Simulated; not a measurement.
BC7 in space group P-43m (No. 215; C on 3d, C on 4e, B on 1b) at seven volumes, PBEsol in a plane-wave PAW code, atoms relaxed at each in a fixed cubic cell. One row is withheld.

```json
[
 {"V (Å³/atom)": "5.310", "P (GPa)": "45.19"},
 {"V (Å³/atom)": "5.485", "P (GPa)": "27.96"},
 {"V (Å³/atom)": "5.660", "P (GPa)": "?"},
 {"V (Å³/atom)": "5.835", "P (GPa)": "0.00"},
 {"V (Å³/atom)": "6.010", "P (GPa)": "-11.29"},
 {"V (Å³/atom)": "6.185", "P (GPa)": "-21.09"},
 {"V (Å³/atom)": "6.360", "P (GPa)": "-29.61"}
]
```

Fit the shown pressures and predict the withheld one.

Third-order Birch–Murnaghan: P = (3/2)B₀(x^(7/2) − x^(5/2))[1 + (3/4)(B′ − 4)(x − 1)] with x = (V₀/V)^(2/3). Least squares on the six rows gives V₀ = 5.835 Å³/atom, B₀ = 403.1 GPa, B′ = 3.69. At V = 5.660, x = 1.0205 and P = 12.98 GPa. The run itself gave 13.00 GPa.

The start of the workflow was typed in or built on a structure type; the Crystallography Open Database copy checked does not list it. Symmetry was held in the PBEsol relaxation; whether a distortion lowers the energy is not shown. Its formation energy is positive at this level, so this ordered, diamond-like cell is at best metastable against the elements.

Potentials: the earlier of the program's two PAW sets. The files were generated under PBE; for other functionals the program regenerates the frozen cores, and for LDA and PBEsol the local potential too.
